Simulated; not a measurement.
How far is this V3S from the hull?

The calculation used an electronic-structure code, DFT PBE, scalar-relativistic, plane waves, PAW. Settings: cutoff 420 eV, Γ-centred meshes spaced at most about 0.3 Å⁻¹, and about 0.25 Å⁻¹ or finer for metals (2π included), Gaussian smearing. No spin polarisation.

Energies over the elements count from the elements' standard structures at the same level, with no fitted energy shifts.

All energies are static (0 K, no zero-point motion). No Hubbard U is applied to the 3d shell of V. The reference form of S is held partly by dispersion forces, which this level lacks.

The competitors are the elements and 6 reference phases of this chemical system (from databases or known types: V3S, V3S4, V5S4, VS, VS2, VS4), relaxed at the same level; some compounds that the Crystallography Open Database lists (V5S8) aren't among them, so the margin is a lower bound.

The candidate was reached from: Cr3Ga type (Pm-3n).

```cif
data_structure
_symmetry_space_group_name_H-M 'Pm-3n'
_symmetry_Int_Tables_number 223
_cell_length_a 4.6000
_cell_length_b 4.6000
_cell_length_c 4.6000
_cell_angle_alpha 90.000
_cell_angle_beta 90.000
_cell_angle_gamma 90.000
_cell_volume 97.33
loop_
_atom_site_label
_atom_site_type_symbol
_atom_site_symmetry_multiplicity
_atom_site_Wyckoff_symbol
_atom_site_fract_x
_atom_site_fract_y
_atom_site_fract_z
_atom_site_occupancy
V1 V 6 c 0.25000 0.00000 0.50000 1
S1 S 2 a 0.00000 0.00000 0.00000 1
```

Q: Is it stable, and against what?

A: Not the lowest form: another structure of the same formula lies lower. Its formation energy is -0.357 eV/atom. The lowest competing phase at this composition is this:

| phase | space group | source | share of atoms | ΔE_f (eV/atom) |
| --- | --- | --- | --- | --- |
| V3S | P4_2/nbc (No. 133) | Materials Project | 1.0000 | -0.557 |

The candidate lies 0.20 eV/atom above this phase. Its margin to the true hull is at least that. The candidate matches no cell in the subsets of the Crystallography Open Database and the Materials Project at hand. The margin is far too high for a likely synthesis. The Crystallography Open Database lists this formula in another space group (No. 121).
